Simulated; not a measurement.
YIn (CsCl type, Pm-3m) at seven volumes, PBE (plane waves, PAW), scaled uniformly. One row is withheld.

| V (Å³/atom) | P (GPa) |
|---|---|
| 24.339 | 6.49 |
| 25.141 | 3.97 |
| 25.944 | 1.83 |
| 26.746 | 0.00 |
| 27.548 | ? |
| 28.351 | -2.93 |
| 29.153 | -4.10 |

Q: Fit the shown pressures and predict the withheld one.

A: P = (3/2)B₀(x^(7/2) − x^(5/2))[1 + (3/4)(B′ − 4)(x − 1)] with x = (V₀/V)^(2/3). Least squares on the six rows gives V₀ = 26.744 Å³/atom, B₀ = 56.7 GPa, B′ = 4.12. At V = 27.548, x = 0.9804 and P = -1.58 GPa. The run itself gave -1.58 GPa.

The workflow started from an entry of the Crystallography Open Database (COD). Its standing as an ambient phase is unchecked. Symmetry was held in the PBE relaxation; its stability against distortions is not shown here. No spin polarisation was allowed.

Potentials: the later of the program's two PAW sets.
